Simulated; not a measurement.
**All-electron runs on Te₃Mo**

The cell: Te3Mo in a generated model structure, strained or displaced out of its symmetry, 4 atoms, 25.10 Å³ an atom.

```
Mo Te
1.0
     4.76715    0.03335    0.08173
     0.03335    4.64746    0.06505
     0.08173    0.06505    4.53511
Mo Te
1 3
Direct
  0.82754 0.08835 0.95097
  0.86465 0.65754 0.39515
  0.31422 0.06719 0.38322
  0.35143 0.61922 0.87742
```

Method: PBE, scalar-relativistic, point nuclei, basis target 0.025 meV an atom; all-electron LAPW (development build of 0.2). Sampling: 2×2×2 (shift 0.5, 0.5, 0.5) k-points, Fermi–Dirac smearing of 0.15 eV. No spin polarisation. The k mesh is very coarse, so the numbers hold for this mesh alone. Atoms are numbered as listed.

```csv
atom,Fx (eV/Å),Fy (eV/Å),Fz (eV/Å)
Mo1,-0.384,-1.324,1.489
Te2,-0.725,0.415,-0.785
Te3,0.273,1.543,-1.001
Te4,0.836,-0.634,0.298
```

Stress tensor (GPa, compression positive), pressure 0.62 GPa:
```
 3.13 -0.76  1.89
-0.76 -0.44 -0.18
 1.89 -0.18 -0.83
```

Task: Switch to Dirac core shells (Te 2p 3d 3p; Mo 2p 3d 3p), geometry and mesh held. What moves?

Result: The pressure goes from 0.62 to 0.63 GPa (+0.005), and the forces stay within 0.001 eV/Å.

Run times: of two timed runs behind this (PBE single point; inputs of 4 atoms), the shorter took 42 s of wall time and the longer 43 s, on one thread (processor not recorded). Launch command: `dft run in.yaml --backend cpu --pin off --plain --threads 1 --events-out e.ndjson --runs-dir o`. The hosts were shared with other jobs, which can slow a run.
